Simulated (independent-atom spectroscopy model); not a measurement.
Calculated thin-foil intensities (RBEB ionisation, xraylib yields and rates) for an ideal detector. Only a fixed set of main lines is modelled (Kα, Kβ; from Sc Lℓ, Lη, Lα, Lβ1-4,6,15, Lγ1-3; from Gd Mα and Mβ, which are rough), and Siegbahn partners within 80 eV are merged at their weighted mean. Lines under 0.5 % are left out. Conditions: 200 keV beam, spectrum up to 40 keV.

Question: Which composition gives this spectrum?

```csv
energy (keV),relative intensity
0.183,65.6
2.996,100.0
3.147,58.5
11.118,2.9
12.809,4.9
12.968,43.3
14.970,0.73
15.619,9.9
15.641,2.1
16.202,15.4
16.426,1.9
18.980,3.4
19.304,0.56
19.505,0.58
```

In this model the signal per atom, relative to the largest, is 0.164 for the peak at 0.183, 1.00 for the peak at 2.996.

A. ThB₆
B. Th₂B₁₅
C. ThB₁₂
D. ThB₄

Answer: D. Assignments: 0.183 B Kα1,2, 2.996 Th Mα1,2, 3.147 Th Mβ, 11.118 Th Lℓ, 12.809 Th Lα2, 12.968 Th Lα1, 14.970 Th Lβ6, 15.619 Th Lβ2,15, 15.641 Th Lβ4, 16.202 Th Lβ1, 16.426 Th Lβ3, 18.980 Th Lγ1, 19.304 Th Lγ2, 19.505 Th Lγ3. Intensity over signal per atom gives B 65.6/0.164 ≈ 400, Th 100.0/1.00 ≈ 100, in the ratio 4 : 1.
